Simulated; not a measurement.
NiSb₂:
```yaml
crystal:
  lattice:
    - [6.40112, 0.00000, 0.00000]
    - [0.00000, 6.40112, 0.00000]
    - [0.00000, 0.00000, 26.00000]
  atoms:
    - { symbol: Ni, position: [0.00000, 0.00000, 0.50000] }
    - { symbol: Ni, position: [0.50000, 0.50000, 0.50000] }
    - { symbol: Sb, position: [0.15094, 0.65094, 0.50000] }
    - { symbol: Sb, position: [0.84906, 0.34906, 0.50000] }
    - { symbol: Sb, position: [0.65094, 0.84906, 0.50000] }
    - { symbol: Sb, position: [0.34906, 0.15094, 0.50000] }
```
The layer is periodic in x and y and isolated along z.

In-plane strain on the r²SCAN+D4-relaxed layer, atoms relaxed; r²SCAN+D4 (plane waves, PAW). Strained cells keep their symmetry and size, so buckling under compression is not allowed; words on stability below refer to the unstrained layer.

```
strain x / y (%)  ΔE (meV/atom)  tension xx (N/m)  tension yy (N/m)  work function (eV)
----------------  -------------  ----------------  ----------------  ------------------
-2 / -2                    22.1             -2.75             -2.75                5.00
-1 / 0                      2.0             -0.95             -0.29                5.04
0 / 0                       0.0              0.00              0.00                5.05
1 / 0                (withheld)        (withheld)        (withheld)          (withheld)
2 / 2                (withheld)        (withheld)        (withheld)          (withheld)
```

Question: Some entries are withheld; supply them.

Answer: 
- 1 / 0, ΔE (meV/atom): 1.9
- 1 / 0, tension xx (N/m): 0.88
- 1 / 0, tension yy (N/m): 0.26
- 1 / 0, work function (eV): 5.05
- 2 / 2, ΔE (meV/atom): 18.6
- 2 / 2, tension xx (N/m): 2.06
- 2 / 2, tension yy (N/m): 2.06
- 2 / 2, work function (eV): 5.06

Space group P4/mbm (planar pentagonal (Cairo)-type). The layer was typed in or built on a layer type; whether it exists free-standing was not checked. It is flat by the symmetry kept. The r²SCAN+D4 relaxation kept the symmetry of its start; whether a distortion lowers the energy is not shown. No spin polarisation was allowed. Scalar-relativistic: spin–orbit coupling is off unless named, which matters more the heavier the elements.

Potentials: the later of the program's two PAW sets.
